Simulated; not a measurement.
Li (hcp (Mg type)) was relaxed and computed twice (plane waves, PAW), once with PBEsol and once with r²SCAN+D4.

|  | run 1 | run 2 |
|---|---|---|
| cell | a = b = 3.053 Å, c = 5.003 Å, α = β = 90.00°, γ = 120.00° | a = 3.0885 Å, b = 3.0885 Å, c = 5.0574 Å, α = 90.00°, β = 90.00°, γ = 120.00° |

Task: Which run used which functional?

Result: Run 1 is PBEsol, run 2 is r²SCAN+D4.

Not the usual ambient phase: Li, hcp (Mg type). All cells were relaxed under the symmetry of their starts (and spin orders); stability against distortions was not tested throughout.

Potentials: the later of the program's two PAW sets.

The program is a plane-wave DFT code.
